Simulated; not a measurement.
LiF:
```
LiF
1.0
    0.00000     2.03391     2.03391
    2.03391     0.00000     2.03391
    2.03391     2.03391     0.00000
Li F
1 1
Direct
  0.00000   0.00000   0.00000
  0.50000   0.50000   0.50000
```

Relaxed with PBE.

Q: Give charges and volumes of the independent atoms from Bader basins, DFT-PBE with PAW potentials.

A: 

| atom | Bader charge (e) | Bader volume (Å³) |
|---|---|---|
| Li1 | +0.90 | 2.9 |
| F2 | -0.90 | 13.9 |

Space group Fm-3m (rock salt). The PBE relaxation kept the symmetry of its start; phonons on a q-mesh show no instability.

Potentials: the later of the program's two PAW sets.
